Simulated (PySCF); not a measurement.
A molecule has these computed properties:

| Quantity | Value |
|---|---|
| dipole moment (PBE0/def2-TZVP, PySCF; gas phase, geometry PBE-D3(BJ)/def2-SVP) | 1.91 D |
| mean static polarisability (PBE0/def2-TZVP, PySCF; gas phase, geometry PBE-D3(BJ)/def2-SVP) | 57.8 bohr³ |
| orbital gap (PBE0/def2-TZVP, PySCF; gas phase, geometry PBE-D3(BJ)/def2-SVP) | 7.16 eV |
| highest occupied level (PBE0/def2-TZVP, PySCF; gas phase, geometry PBE-D3(BJ)/def2-SVP) | -10.17 eV |
| dipole moment (PBE/def2-TZVP, PySCF; gas phase, geometry PBE-D3(BJ)/def2-SVP) | 1.75 D |
| mean static polarisability (PBE/def2-TZVP, PySCF; gas phase, geometry PBE-D3(BJ)/def2-SVP) | 61.1 bohr³ |
| highest occupied level (PBE/def2-TZVP, PySCF; gas phase, geometry PBE-D3(BJ)/def2-SVP) | -8.75 eV |
| orbital gap (PBE/def2-TZVP, PySCF; gas phase, geometry PBE-D3(BJ)/def2-SVP) | 5.08 eV |

**Question.** To which candidate do these values belong?
A) H2FO2STa (SMILES [OH][Ta]([OH])([F])=[S])
B) HF2OSTa (SMILES [OH][Ta]([F])([F])=[S])
C) C4H4BrCl (SMILES ClC1=C(Br)CC1)
D) BrF4Ta (SMILES [F][Ta]([F])([F])([F])[Br])

**Answer.** D, BrF4Ta (SMILES [F][Ta]([F])([F])([F])[Br]). The others differ: C4H4BrCl (SMILES ClC1=C(Br)CC1) has highest occupied level -5.81 eV (PBE/def2-TZVP, PySCF; gas phase, geometry B3LYP-D3(BJ)/def2-SVP) and mean static polarisability 80.9 bohr³ (PBE/def2-TZVP, PySCF; gas phase, geometry B3LYP-D3(BJ)/def2-SVP); H2FO2STa (SMILES [OH][Ta]([OH])([F])=[S]) has highest occupied level -6.50 eV (PBE/def2-TZVP, PySCF; gas phase, geometry PBE0-D3(BJ)/def2-SVP) and orbital gap 4.29 eV (PBE/def2-TZVP, PySCF; gas phase, geometry PBE0-D3(BJ)/def2-SVP); HF2OSTa (SMILES [OH][Ta]([F])([F])=[S]) has highest occupied level -6.77 eV (PBE/def2-TZVP, PySCF; gas phase, geometry PBE0-D3(BJ)/def2-SVP) and orbital gap 4.17 eV (PBE/def2-TZVP, PySCF; gas phase, geometry PBE0-D3(BJ)/def2-SVP).
